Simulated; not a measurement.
Ca3AsN (anti-perovskite, space group No. 221) at seven volumes, LDA in a plane-wave PAW code, scaled uniformly. One row is withheld.

| V (Å³/atom) | P (GPa) | gap on the k-mesh (eV) |
|---|---|---|
| 18.228 | 8.24 | 0.34 |
| 18.829 | 5.06 | 0.41 |
| 19.430 | ? | ? |
| 20.031 | 0.00 | 0.54 |
| 20.632 | -2.00 | 0.59 |
| 21.233 | -3.71 | 0.63 |
| 21.834 | -5.19 | 0.67 |

Q: Fit the shown pressures and predict the withheld one.

A: P = (3/2)B₀(x^(7/2) − x^(5/2))[1 + (3/4)(B′ − 4)(x − 1)] with x = (V₀/V)^(2/3). Least squares on the six rows gives V₀ = 20.032 Å³/atom, B₀ = 71.9 GPa, B′ = 4.12. At V = 19.430, x = 1.0206 and P = 2.34 GPa. The run itself gave 2.33 GPa.

Q: Do the same for the gap.

A: A parabola in y = ln(V/V₀) gives E_g = 0.54 + (1.8)y + (-3)y² eV; at y = -0.0305 that is 0.48 eV. The run gave 0.48 eV.

Space group Pm-3m (anti-perovskite). The first step of the workflow began from a Materials Project structure, measured or hypothetical; the Crystallography Open Database copy checked does not list it. COD files the formula under space group No. 62, so this cell is another polymorph or a model. Whether it is the stable phase at ambient conditions was not checked. The LDA relaxation kept the symmetry of its start. At this level the phase is dynamically unstable (imaginary phonons). Spin–orbit coupling is left out wherever it is not named.

Potentials: the later of the program's two PAW sets.
